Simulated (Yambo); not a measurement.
Yambo input for a free-standing WS₂/MoS$_{2}$ heterobilayer (symmetry P3m1, slab cell 28.2 Å high) (a = 3.1546 Å, b = 3.1546 Å, c = 28.2000 Å, α = 90.00°, β = 90.00°, γ = 120.00°), on PBE (pw.x of Quantum ESPRESSO, ONCV potentials, no spin-orbit coupling) wavefunctions on a 18×18×1 mesh:

```
rim_cut
optics
chi
dipoles
kernel
RandQpts= 1000000
RandGvec= 2 Ry
CUTGeo= "slab z"
FFTGvecs= 30 Ry
Chimod= "HARTREE"
NGsBlkXd= 2 Ry
% QpntsRXd
 1 | 1 |
%
% BndsRnXd
 3 | 71 |
%
GrFnTpXd= "R"
% EnRngeXd
 0.0 | 20.0 | eV
%
% DmRngeXd
 0.2 | 0.2 | eV
%
CGrdSpXd= 50
ETStpsXd= 161
% LongDrXd
 1.0 | 0.0 | 0.0 |
%
```

First lines of the file o-*.alpha_q1_inv_rpa_dyson:

```
Polarizability  ( -<<X>> ) @ Q(1):   1.00000000     0.00000000     0.00000000    [q->0 direction]
#
# Polarizability units: length
#
# [ X ] Hartree size     :  103
# [GEN] GF Energies     : Perdew, Burke & Ernzerhof(X)+Perdew, Burke & Ernzerhof(C)
# [GEN] Green`s Function     : Retarded
#
# [GEN] Gauge     : Length
# [GEN] [r,Vnl] included     : yes
#
#    E[1] [eV]     Im(alpha)     Re(alpha)     Im(alpha_o)     Re(alpha_o)
#
     0.000000     -0.95953E-13     24.93050     0.30247E-17     26.16010
     0.125000     0.105990     24.96286     0.113507     26.19472
     0.250000     0.214594     25.06068     0.229897     26.29944
     0.375000     0.328635     25.22630     0.352285     26.47680
     0.500000     0.451386     25.46378     0.484297     26.73128
     0.625000     0.586904     25.77921     0.630441     27.06962
     0.750000     0.740526     26.18126     0.796678     27.50140
     0.875000     0.919690     26.68190     0.991347     28.03988
     1.000000     1.135385     27.29760     1.226821     28.70337
     1.125000     1.404936     28.05102     1.522687     29.51715
     1.250000     1.757818     28.97314     1.912374     30.51586
     1.375000     2.248318     30.10345     2.457637     31.74385
     1.500000     2.977809     31.47723     3.274481     33.24098
     1.625000     4.119146     33.09250     4.563039     35.00315
     1.750000     5.941113     34.74416     6.629768     36.78888
     1.875000     8.334653     36.00275     9.349059     38.10533
     2.000000     10.95819     36.66317     12.31012     38.71069
     2.125000     13.33789     37.42092     15.03183     39.45301
     2.250000     16.65370     38.09399     18.86960     39.98848
     2.375000     20.20269     38.43819     23.07068     40.02094
     2.500000     25.11616     38.34063     28.78691     39.07108
     2.625000     31.18854     35.80095     35.06972     34.73857
     2.750000     35.27435     30.04629     37.69197     27.48857
     2.875000     35.97521     24.76365     36.86441     22.26912
     3.000000     36.59505     20.91334     36.61556     18.68169
     3.125000     36.55107     16.39591     35.72489     14.60184
     3.250000     35.23626     12.60613     33.86613     11.47850
     3.375000     33.51288     9.778366     31.84221     9.367160
     3.500000     31.78158     7.602179     30.09750     7.930952
     3.625000     29.84915     5.709077     28.38109     6.591027
     3.750000     27.50786     4.955851     26.27209     6.235798
```
(The file goes on to the top of the energy range; α is in bohr.) Convergence of the RPA response with its 18×18×1 mesh was not tested.

Geometry relaxed with PBE+D3(BJ).
